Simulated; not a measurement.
Here is the system:

Starting cell, As (A7 type, space group R-3m):

```xyz
2
Lattice="1.8917 1.0922 3.3698 -1.8917 1.0922 3.3698 0.0000 -2.1844 3.3698" Properties=species:S:1:pos:R:3 pbc="T T T"
As     0.0000     0.0000     2.3280
As     0.0000     0.0000     7.7814
```

Scan: atom 2 (As, nearest neighbour As at 2.535 Å; its periodic images, 3.78 Å or more away, move with it) is displaced along Cartesian [110], direction (0.707, 0.707, 0.000) in Cartesian axes, by s. The other atoms stay.

Calculation: PBE-D3(BJ) (plane waves to 420 eV, PAW, scalar-relativistic). k mesh 9×9×9 (Γ-centred), Fermi-Dirac smearing 0.05 eV. The energy includes the smearing's −TS. With partly filled bands, energies and forces of such displacements shift with the k mesh and the smearing. As was relaxed with its symmetry unable to fall. ΔE is measured from the undisplaced structure.

The scan covers s from -0.250 to 0.250 Å in 11 points.

Is this a single well or a double well?

A single well with its minimum at or next to zero displacement.

Is the energy the same for displacements of ±0.250 Å, and if not, which side lies higher?

Not even: the negative side lies higher at ±0.250 Å. With its periodic images moving along, the atom's site symmetry in this cell is 3m.

What force acts on the atom along the line at s = -0.250 Å?

1.21 eV/Å.

What is the force constant k = d²E/ds² of this move at s = 0?

3.81 eV/Å².

(A displaced cell: forces are minus the slopes of the energy, force constants its curvatures, and phonons follow from these.)
